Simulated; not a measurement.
Input:

Input:
```yaml
crystal:
  lattice:
    - [3.1018325849, 0.0, 0.0]
    - [-1.5509162925, 2.6862658168, 0.0]
    - [0.0, 0.0, 10.0328615711]
  atoms:
    - { symbol: Li, position: [0.0, 0.0, 0.0] }
    - { symbol: Li, position: [0.0, 0.0, 0.5] }
    - { symbol: Li, position: [0.3333333333, 0.6666666667, 0.25] }
    - { symbol: Li, position: [0.6666666667, 0.3333333333, 0.75] }
kpoints:
  mp_grid: { grid: [15, 15, 4] }
hamiltonian:
  xc: r2scan
  dispersion: d4
  pseudopotentials: { kind: paw }
scf:
  occupations: { method: gaussian, width: 0.1 }
relax:
  f_tol: 0.01
  max_steps: 60
  cell: { stress_tol: 0.008 }
output: { eigenvalues: true }
```

Output (shortened):

```
Pseudopotential: Li, paw, valence charge 3
Functional definition: r2SCAN
Crystal: 4 atoms, lattice volume = 83.597 Å³
Basis set: ecut = 500 eV, 2137 PW (Γ), exchange–correlation on 96×96×300 points (64 copies of the dense FFT grid, shifted against one another)
Bands: 10, of which v1, the nominal top of the filled ones, is band 6 counted from 1 (5 counted from 0)
Symmetry: 24 space group operations
Space group: P63/mmc (ITA 194), of the structure as read, at distance tolerance 4.4e-5 Å
k-points: 81 of 900
SCF iter   1: F=—  HF=-820.569846 eV  |F-HF|=—  |Δ(HF+E_count)|=         —  Δρ=2.26e-3  dr2=1.28e-3  dr2_τ=1.29e-3  ethr=1.77e-3  ⟨swp⟩=4.1  Hψ=4425  notcnv=0
preconditioner: auto → none
SCF iter   2: F=—  HF=-820.568767 eV  |F-HF|=—  |Δ(HF+E_count)|=   1.08e-3  Δρ=1.17e-3  dr2=4.25e-4  dr2_τ=3.39e-5  ethr=1.07e-5  ⟨swp⟩=2.0  Hψ=2245  notcnv=0  defer=23
SCF iter   3: F=—  HF=-820.568940 eV  |F-HF|=—  |Δ(HF+E_count)|=   1.73e-4  Δρ=1.36e-4  dr2=1.16e-5  dr2_τ=1.44e-6  ethr=3.54e-6  ⟨swp⟩=2.0  Hψ=1280  notcnv=0  defer=23
SCF iter   4: F=—  HF=-820.568953 eV  |F-HF|=—  |Δ(HF+E_count)|=   1.33e-5  Δρ=2.74e-5  dr2=2.13e-6  dr2_τ=1.44e-8  ethr=9.70e-8  ⟨swp⟩=2.0  Hψ=1279  notcnv=0  defer=23
iter 5 did not close the SCF: its close was put off for the readings that it lacked (scf_convergence_deferred on its scf_iter line)
SCF iter   5: F=-820.568953 eV  HF=-820.568953 eV  |F-HF|=1.23e-8  |Δ(HF+E_count)|=   5.63e-7  Δρ=5.31e-6  dr2=1.84e-8  dr2_τ=1.79e-9  ethr=1.78e-8  ⟨swp⟩=1.8  Hψ=898  notcnv=0  defer=23
SCF iter   6: F=-820.568953 eV  HF=-820.568953 eV  |F-HF|=2.15e-10  |Δ(HF+E_count)|=   2.16e-8  Δρ=9.27e-7  dr2=3.95e-10  dr2_τ=4.98e-11  ethr=1.54e-10  ⟨swp⟩=1.6  Hψ=2629  notcnv=0
SCF 1 converged in 6 iterations: F = -820.568953 eV  dr2 = 3.95e-10
relax step   1: F+E_penalty+E_count = -820.56895264 eV  Δ(F+E_penalty+E_count) = +0.000e0 eV  max|allowed force component| = 9.252e-18 eV/Å  Δτ_max = 0.0000 Å  P = -0.005 GPa  Ω = 83.597 Å³  (6 SCF iters, dr2 threshold 1.00e-7 eV, accepted)
Crystal: 4 atoms, lattice volume = 83.577 Å³
iter 1 solved again at ethr=2.85e-8 eV; its pass at ethr=3.10e-3 eV (dr2=3.41e-6 eV) is discarded
SCF iter   1: F=—  HF=-820.569319 eV  |F-HF|=—  |Δ(HF+E_count)|=         —  Δρ=5.06e-5  dr2=3.09e-6  dr2_τ=5.69e-6  ethr=2.85e-8  ⟨swp⟩=2.0  Hψ=5964  notcnv=0
preconditioner: auto → none
SCF iter   2: F=—  HF=-820.569365 eV  |F-HF|=—  |Δ(HF+E_count)|=   4.65e-5  Δρ=2.90e-5  dr2=1.01e-6  dr2_τ=7.99e-9  ethr=2.57e-8  ⟨swp⟩=2.0  Hψ=1315  notcnv=0
SCF iter   3: F=-820.569366 eV  HF=-820.569366 eV  |F-HF|=7.74e-8  |Δ(HF+E_count)|=   3.99e-7  Δρ=3.45e-6  dr2=1.46e-8  dr2_τ=3.58e-9  ethr=6.60e-10  ⟨swp⟩=2.0  Hψ=2917  notcnv=0
SCF 2 converged in 3 iterations: F = -820.569366 eV  dr2 = 1.46e-8
relax step   2: F+E_penalty+E_count = -820.56936579 eV  Δ(F+E_penalty+E_count) = -4.132e-4 eV  max|allowed force component| = 1.475e-17 eV/Å  Δτ_max = 0.0000 Å  P = -0.002 GPa  Ω = 83.577 Å³  energy of the carried Pulay correction = +3.493e-7 eV  (3 SCF …
Crystal: 4 atoms, lattice volume = 83.546 Å³
Basis set: ecut = 500 eV, 2149 PW (Γ), exchange–correlation on 96×96×300 points (64 copies of the dense FFT grid, shifted against one another)
iter 1 solved again at ethr=8.40e-8 eV; its pass at ethr=3.10e-3 eV (dr2=1.01e-5 eV) is discarded
SCF iter   1: F=—  HF=-820.569437 eV  |F-HF|=—  |Δ(HF+E_count)|=         —  Δρ=8.63e-5  dr2=9.00e-6  dr2_τ=2.31e-5  ethr=8.40e-8  ⟨swp⟩=2.0  Hψ=5998  notcnv=0
preconditioner: auto → none
SCF iter   2: F=—  HF=-820.569616 eV  |F-HF|=—  |Δ(HF+E_count)|=   1.79e-4  Δρ=4.97e-5  dr2=2.99e-6  dr2_τ=3.05e-8  ethr=7.50e-8  ⟨swp⟩=2.0  Hψ=1322  notcnv=0
SCF iter   3: F=—  HF=-820.569617 eV  |F-HF|=—  |Δ(HF+E_count)|=   1.16e-6  Δρ=6.90e-6  dr2=7.67e-8  dr2_τ=1.40e-8  ethr=2.49e-8  ⟨swp⟩=2.8  Hψ=1307  notcnv=0
SCF iter   4: F=-820.569618 eV  HF=-820.569618 eV  |F-HF|=3.84e-8  |Δ(HF+E_count)|=   2.70e-7  Δρ=2.90e-6  dr2=7.07e-9  dr2_τ=1.39e-9  ethr=3.02e-10  ⟨swp⟩=4.3  Hψ=2834  notcnv=0
SCF 3 converged in 4 iterations: F = -820.569618 eV  dr2 = 7.07e-9
relax step   3: F+E_penalty+E_count = -820.56961775 eV  Δ(F+E_penalty+E_count) = -2.520e-4 eV  max|allowed force component| = 1.070e-17 eV/Å  Δτ_max = 0.0000 Å  P = +0.001 GPa  Ω = 83.546 Å³  energy of the carried Pulay correction = +8.566e-7 eV  (4 SCF …
Crystal: 4 atoms, lattice volume = 83.557 Å³
iter 1 solved again at ethr=3.34e-9 eV; its pass at ethr=3.10e-3 eV (dr2=4.01e-7 eV) is discarded
SCF iter   1: F=—  HF=-820.569631 eV  |F-HF|=—  |Δ(HF+E_count)|=         —  Δρ=1.71e-5  dr2=3.56e-7  dr2_τ=7.53e-7  ethr=3.34e-9  ⟨swp⟩=2.0  Hψ=5976  notcnv=0
preconditioner: auto → none
SCF iter   2: F=—  HF=-820.569638 eV  |F-HF|=—  |Δ(HF+E_count)|=   6.91e-6  Δρ=1.03e-5  dr2=1.26e-7  dr2_τ=7.93e-10  ethr=2.96e-9  ⟨swp⟩=2.0  Hψ=1320  notcnv=0
SCF iter   3: F=—  HF=-820.569638 eV  |F-HF|=—  |Δ(HF+E_count)|=   4.82e-8  Δρ=1.78e-6  dr2=3.51e-9  dr2_τ=6.31e-10  ethr=1.05e-9  ⟨swp⟩=2.8  Hψ=1316  notcnv=0
SCF iter   4: F=-820.569638 eV  HF=-820.569638 eV  |F-HF|=1.43e-9  |Δ(HF+E_count)|=   1.58e-8  Δρ=6.88e-7  dr2=4.25e-10  dr2_τ=4.04e-11  ethr=2.60e-11  ⟨swp⟩=3.7  Hψ=2259  notcnv=0
SCF 4 converged in 4 iterations: F = -820.569638 eV  dr2 = 4.25e-10
relax step   4: F+E_penalty+E_count = -820.56963816 eV  Δ(F+E_penalty+E_count) = -2.042e-5 eV  max|allowed force component| = 9.252e-18 eV/Å  Δτ_max = 0.0000 Å  P =  0.000 GPa  Ω = 83.557 Å³  energy of the carried Pulay correction = +6.365e-7 eV  (4 SCF …
Crystal: 4 atoms, lattice volume = 83.557 Å³
iter 1 solved again at ethr=5.98e-10 eV; its pass at ethr=3.10e-3 eV (dr2=7.18e-8 eV) is discarded
SCF iter   1: F=—  HF=-820.569659 eV  |F-HF|=—  |Δ(HF+E_count)|=         —  Δρ=4.20e-5  dr2=2.73e-8  dr2_τ=2.08e-9  ethr=5.98e-10  ⟨swp⟩=3.1  Hψ=7047  notcnv=0
preconditioner: auto → none
SCF iter   2: F=—  HF=-820.569643 eV  |F-HF|=—  |Δ(HF+E_count)|=   1.54e-5  Δρ=2.10e-5  dr2=7.12e-9  dr2_τ=4.67e-8  ethr=2.27e-10  ⟨swp⟩=2.0  Hψ=1325  notcnv=0
SCF iter   3: F=—  HF=-820.569638 eV  |F-HF|=—  |Δ(HF+E_count)|=   5.29e-6  Δρ=1.73e-6  dr2=1.32e-9  dr2_τ=2.86e-10  ethr=5.93e-11  ⟨swp⟩=2.0  Hψ=1325  notcnv=0
SCF iter   4: F=—  HF=-820.569638 eV  |F-HF|=—  |Δ(HF+E_count)|=   3.01e-8  Δρ=2.68e-7  dr2=3.87e-11  dr2_τ=5.47e-12  ethr=1.10e-11  ⟨swp⟩=1.9  Hψ=986  notcnv=0
SCF iter   5: F=-820.569638 eV  HF=-820.569638 eV  |F-HF|=2.97e-11  |Δ(HF+E_count)|=  9.77e-11  Δρ=5.99e-8  dr2=7.87e-13  dr2_τ=4.08e-13  ethr=1.00e-12  ⟨swp⟩=2.8  Hψ=3119  notcnv=0
SCF 5 converged in 5 iterations: F = -820.569638 eV  dr2 = 7.87e-13
relax step   5: F+E_penalty+E_count = -820.56963798 eV  Δ(F+E_penalty+E_count) = +1.868e-7 eV  max|allowed force component| = 1.128e-17 eV/Å  Δτ_max = 0.0000 Å  P =  0.000 GPa  Ω = 83.557 Å³  stress off target by 6.08e-3 GPa  SCF on the basis re-selected at …
basis re-selected at this cell: Δ(F+E_penalty+E_count) = +1.868e-7 eV, ΔP =  0.000 GPa vs the last step
the relaxation is at rest under the 24 symmetry operations that the run kept from its start: a minimum is not shown …
SCF converged after 5 iterations
Stability not checked: this state was not tested for a lower state beside it, because too few of the mixer's solves of this state at the end of the SCF gave a …
Free energy (F): -820.569638 eV
Harris-Foulkes:  -820.569638 eV  (|F-HF|=2.97e-11)
Internal energy: -820.560193 eV  (E = F + TS)
E sigma→0 (E₀):  -820.564916 eV
Entropy (-TS):   -0.009444 eV (-2.361 meV/atom)
Fermi energy:    0.983084 eV
--- Per-component energies (eV) ---
  E_band       = -379.362606
  E_kinetic    = 84.573254
  E_local      = -532.736686  (includes V_loc(G=0)·N_el)
  E_nonlocal   = -133.301864
  E_hartree    = 158.409272
  E_xc         = -38.386497
  E_vxc        = -54.691052  (∫ρ·V_xc dr)
  E_paw        = -87.269919  (= ΣΔE_a)
  E_vpaw       = -63.334618  (= ΣTr[D̂ρ^β])
  E_aug_tail   = -0.000411  (compensation charges beyond the density's cutoff)
  E_vtau       = 3.310225  (kinetic-family band-sum trace: ∫τ·v_τ [+ j·A + Jᵃ·Aᵃ] dr)
  E_ewald      = -271.819617
  E_disp       = -0.027725  (pairwise vdW)
  E_smearing   = -0.009444  (= −TS)
  E_closure    =  0.000000  (closes the sum)
  Σ components = -820.569638   (vs F -820.569638, Δ=0.00e0)
  [band-id]    e_kinetic+e_local+e_nonlocal+2·e_hartree+e_vxc+e_vpaw+e_augmentation_tail+e_vtau = -379.362607   (vs E_band -379.362606, Δ=-8.57e-7)
--- Forces (eV/Å), atoms counted from 1 ---
  atom   1  Li     0.00000000     0.00000000     0.00000000
  atom   2  Li     0.00000000     0.00000000     0.00000000
  atom   3  Li     0.00000000     0.00000000     0.00000000
  atom   4  Li     0.00000000     0.00000000     0.00000000
  max |Σ_I F_I| component: 1.16e-18 eV/Å
--- Stress (GPa, compression-positive) ---
        0.002605       0.000000       0.000000
        0.000000       0.002605       0.000000
        0.000000       0.000000      -0.006080
  P = ⅓ Tr σ = -0.0003 GPa (-0.003 kbar)
--- Band table (eV; the first three rows and the last of 81) ---
  k-point 0: bands = ["-47.1695", "-47.1614", "-47.1608", "-47.1528", "-2.9097", "-1.6993", "-1.6985", "0.9689", "3.9533", "9.3929"]
  k-point 1: bands = ["-47.1689", "-47.1643", "-47.1579", "-47.1534", "-2.8338", "-2.2268", "-1.0304", "0.5462", "4.5523", "7.5263"]
  k-point 2: bands = ["-47.1671", "-47.1671", "-47.1552", "-47.1552", "-2.6059", "-2.6059", "-0.2487", "-0.2487", "5.8740", "5.8740"]
  k-point 80: bands = ["-47.1486", "-47.1486", "-47.1480", "-47.1480", "2.6595", "2.6595", "3.3445", "3.3445", "3.6114", "3.6114"]
--- Relaxed structure (4 steps of the walk, 4 accepted, 1 SCFs on fresh bases) ---
  F+E_penalty+E_count = -820.56963798 eV   max|allowed force component| = 1.128e-17 eV/Å   (the final SCF, on the basis selected at the relaxed cell)
  cell:  # Å, volume = 83.5568 Å³
    - [3.0871781866973524, 2.8731188282005392e-11, 0.0]
    - [-1.543589093373558, 2.67357473567472, 0.0]
    - [0.0, 0.0, 10.12343301332366]
  atoms:
    - { symbol: Li, position: [0.0, 0.0, 0.0] }
    - { symbol: Li, position: [0.0, 0.0, 0.5] }
    - { symbol: Li, position: [0.3333333333333332, 0.6666666666666666, 0.25] }
    - { symbol: Li, position: [0.6666666666666667, 0.33333333333333326, 0.75] }
```

Cost: about 30 core-seconds (a rough figure) on shared cores.

Space group P6_3/mmc (dhcp (α-La type)). The workflow started from a Materials Project entry (that database holds measured and hypothetical structures alike); the Crystallography Open Database files this formula in space group No. 194, but the cells were not matched. It is not the phase usual at ambient conditions (space group No. 229). Symmetry was held in the r²SCAN+D4 relaxation; its stability against distortions is not shown here. The pairwise dispersion correction was not fitted to metals.

Potentials: the later of the program's two PAW sets.

The program is a plane-wave DFT code.
